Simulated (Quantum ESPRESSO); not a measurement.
Quadrupole interaction in ScHO₂

```
ScHO2
1.0
    4.14409     0.00000     0.00000
    0.00000     3.36025     0.00000
   -1.90916     0.00000     5.27504
Sc H O
2 2 4
Cartesian
  1.19966   0.84006   4.29109
  1.03526   2.52019   0.98395
  2.97758   2.52019   3.14946
 -0.74265   0.84006   2.12558
 -0.83812   0.84006   4.97310
  3.07305   2.52019   0.30194
  2.01572   2.52019   2.98657
  0.21921   0.84006   2.28847
```
The cell comes from the Materials Project (a computed structure). It is ScHO2 in P2₁/m; whether this form has been observed was not checked. Stability against distortions was not tested. Forces on the atoms reach 0.21 eV/Å at this level. The run has no spin polarisation.

Convention: |Vzz| is the largest principal value, η_Q = (Vxx − Vyy)/Vzz, |C_Q| = |eQVzz/h|. Cores are frozen. Against all-electron runs on small test molecules, this scheme's |Vzz| missed by −11 % on Sc, −3 to +1 % on H, −2 to +6 % on O.

Quadrupole moments taken as inputs (sizes, barn, from the tables of PySCF and pymatgen): ⁴⁵Sc 0.22, ²H 0.00286, ¹⁷O 0.0256.

### Question
What do the calculations give at each independent site (field gradients by a PBE PAW density (pw.x of a modified build of Quantum ESPRESSO, JTH datasets) with the all-electron reconstruction of Petrilli and co-workers, 30 Ha, k-mesh 6×7×4 through Γ)?

### Answer
```tsv
site	site symmetry	Vzz (10²¹ V/m²)	η_Q	∣C_Q∣ (MHz)
Sc (atoms 1, 2)	m	0.49	0.03	2.60 (⁴⁵Sc)
H (atoms 3, 4)	m	4.08	0.01	0.28 (²H)
O1 (atoms 5, 6)	m	-0.85	0.78	0.53 (¹⁷O)
O2 (atoms 7, 8)	m	11.07	0.00	6.85 (¹⁷O)
```
